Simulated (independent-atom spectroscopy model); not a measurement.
# X-ray reflectivity of WS₂ / GaAs

Model calculation of the specular X-ray reflectivity by Parratt recursion with Névot-Croce roughness and Henke factors; no beam divergence or background; θ is the grazing angle of incidence, not 2θ. Photon energy 10000 eV; layers from the top.

| layer | density (g/cm³) | thickness (nm) | roughness of its top (nm) |
| --- | --- | --- | --- |
| WS₂ | 7.25 | 8.33 | 0.39 |
| GaAs | 5.32 | substrate | 0.9 |

(θ (°), log₁₀ R): (0.100, -0.02), (0.150, -0.03), (0.200, -0.05), (0.250, -0.23), (0.300, -0.65), (0.350, -1.04), (0.400, -1.48), (0.450, -1.94), (0.500, -2.31), (0.550, -2.46), (0.600, -2.51), (0.650, -2.58), (0.700, -2.71), (0.750, -2.89), (0.800, -3.10), (0.850, -3.31), (0.900, -3.46), (0.950, -3.55), (1.000, -3.60), (1.050, -3.66), (1.100, -3.75), (1.150, -3.87), (1.200, -4.00), (1.250, -4.13), (1.300, -4.24), (1.350, -4.33), (1.400, -4.40), (1.450, -4.47), (1.500, -4.56), (1.550, -4.65), (1.600, -4.75), (1.650, -4.85), (1.700, -4.94), (1.750, -5.02), (1.800, -5.11), (1.850, -5.19), (1.900, -5.27), (1.950, -5.35), (2.000, -5.44), (2.050, -5.53), (2.100, -5.62), (2.150, -5.70), (2.200, -5.79), (2.250, -5.87), (2.300, -5.95), (2.350, -6.04), (2.400, -6.13), (2.450, -6.21), (2.500, -6.30), (2.550, -6.39), (2.600, -6.47), (2.650, -6.56), (2.700, -6.65), (2.750, -6.74), (2.800, -6.82), (2.850, -6.91), (2.900, -7.00), (2.950, -7.09), (3.000, -7.18), (3.050, -7.28)

The reflectivity stays below one half from 0.3° on. Away from its ends the grid shows no minima deeper than 0.02 in log₁₀ R, and log₁₀ R is -7.3 at 3.05°.
